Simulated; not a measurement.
N:
```
N
1.0
    4.47640     0.00000     0.00000
    0.00000     4.47640     0.00000
    0.00000     0.00000     5.75897
N
4
Direct
  0.08686   0.08686   0.00000
  0.58686   0.41314   0.50000
  0.41314   0.58686   0.50000
  0.91314   0.91314   0.00000
```

Relaxed with PBEsol.

Question: Which orbitals make up the states near the band edges in PBEsol in a plane-wave PAW code?

Answer: Top 1 eV of the valence band: N 2p 64 %, N 2s 32 %. Bottom 1 eV of the conduction band: N 2p 97 %. Projections are on Löwdin-orthogonalised atomic valence shells; empty p or d shells of many metals are not among them.

Question: Tabulate the density of states.

Answer: States/eV per cell of 4 atoms, in 0.25 eV bins, energy from the valence-band maximum.

```tsv
E (eV)	total	N 2p	N 2s
-3.60	0.00	0.00	0.00
-3.35	16.00	6.78	9.21
-3.10	0.00	0.00	0.00
-2.85	0.00	0.00	0.00
-2.60	0.00	0.00	0.00
-2.35	0.00	0.00	0.00
-2.10	0.00	0.00	0.00
-1.85	0.02	0.02	0.00
-1.60	26.01	25.44	0.06
-1.35	5.97	5.89	0.00
-1.10	0.00	0.00	0.00
-0.85	0.00	0.00	0.00
-0.60	0.12	0.08	0.04
-0.35	2.65	1.71	0.83
-0.10	13.23	8.53	4.23
0.15	0.00	0.00	0.00
0.40	0.00	0.00	0.00
0.65	0.00	0.00	0.00
0.90	0.00	0.00	0.00
1.15	0.00	0.00	0.00
1.40	0.00	0.00	0.00
1.65	0.00	0.00	0.00
1.90	0.00	0.00	0.00
2.15	0.00	0.00	0.00
2.40	0.00	0.00	0.00
2.65	0.00	0.00	0.00
2.90	0.00	0.00	0.00
3.15	0.00	0.00	0.00
3.40	0.00	0.00	0.00
3.65	0.00	0.00	0.00
3.90	0.00	0.00	0.00
4.15	0.00	0.00	0.00
4.40	0.00	0.00	0.00
4.65	0.00	0.00	0.00
4.90	0.00	0.00	0.00
5.15	0.00	0.00	0.00
5.40	0.00	0.00	0.00
5.65	0.00	0.00	0.00
5.90	0.00	0.00	0.00
6.15	0.00	0.00	0.00
6.40	0.00	0.00	0.00
6.65	0.00	0.00	0.00
6.90	0.00	0.00	0.00
7.15	0.00	0.00	0.00
7.40	0.18	0.17	0.00
7.65	1.66	1.59	0.00
7.90	11.14	10.68	0.01
8.15	12.43	12.11	0.00
8.40	6.06	5.96	0.00
8.65	0.53	0.52	0.00
8.90	0.00	0.00	0.00
9.15	0.00	0.00	0.00
9.40	0.00	0.00	0.00
9.65	0.00	0.00	0.00
9.90	0.00	0.00	0.00
10.15	0.00	0.00	0.00
10.40	0.22	0.01	0.00
10.65	0.89	0.05	0.02
10.90	1.25	0.09	0.03
11.15	1.69	0.14	0.05
11.40	1.82	0.16	0.07
11.65	1.81	0.14	0.06
11.90	2.70	0.20	0.09
```

Space group P4_2/mnm. The start of the workflow was typed in or built on a structure type; the Crystallography Open Database copy checked does not list it. It is not the usual solid phase (space group No. 205). The PBEsol relaxation kept the symmetry of its start; its stability against distortions is not shown here. The substance is a gas or liquid at ambient conditions. The volume moved by 44 % from the start of the relaxation. A crystal of weakly bound units computed without a dispersion correction: the cell and the soft elastic constants depend strongly on that.

Potentials: the later of the program's two PAW sets.
